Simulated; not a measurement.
# CuAu-type RaNi

Computed with an electronic-structure code (plane waves, PAW, 600 eV cutoff): r²SCAN, scalar-relativistic, collinear spin, Γ-centred 8×8×4 mesh, 0.05 eV Gaussian smearing. The datasets are the program's generated set soft_2.

```xyz
4
Lattice="3.9242 0.0000 0.0000 0.0000 3.9242 0.0000 0.0000 0.0000 7.9935" Properties=species:S:1:pos:R:3 pbc="T T T"
Ra    0.0000    0.0000    0.0000
Ni    1.9621    1.9621    1.9984
Ra    0.0000    0.0000    3.9967
Ni    1.9621    1.9621    5.9951
```

The start was a prototype's sites filled with these elements, not a measured cell.

Magnetic state: antiferromagnetic, site spin moments Ni 0.54, -0.54 μB.

At this volume the pressure is -1.1 GPa; it isn't quite the equilibrium of this level of theory.

The cell has space group P4/mmm (read at 0.01 Å). In it the stress is -1.08, -1.08, -1.08, 0.00, 0.00, 0.00 GPa and the largest force component 0.000 eV/Å. Each change below starts from this cell, without further relaxation. Stress is in GPa, positive in compression, in the order xx, yy, zz, yz, xz, xy; energies are counted from the cell above and are free energies with the smearing's entropy, which match forces and stress in a metal.

Problem. One atom was moved along a Cartesian axis, and these forces appeared. Which atom, and about how far?
```tsv
atom	Fx (eV/Å)	Fy	Fz
Ra1	-0.010	0.000	0.000
Ni2	0.054	0.000	-0.003
Ra3	-0.098	0.000	0.000
Ni4	0.054	0.000	0.003
```

Solution. Atom 3 (Ra) is moved by 0.08 Å along x; the energy changes by 3.9 meV per cell.

Problem. What stress follows from an engineering strain of -1 % in xz, atoms carried along?

Solution. -1.08, -1.08, -1.08, 0.00, 0.12, 0.00 GPa; the energy changes by 0.5 meV per cell.
The change of the stress over the strain gives a clamped-atom stiffness of about 12.4 GPa for this component.

For elements this heavy, spin–orbit coupling would shift levels and gaps; it isn't included here. The run wasn't fully tested for a lower electronic state. Site moments are of spin, integrated over atomic spheres.

Timing: 3 timed runs behind this (inputs of 4 atoms) took 2.9 to 5.1 min of wall time each, on 2 threads (processor not recorded). The program was a development build.
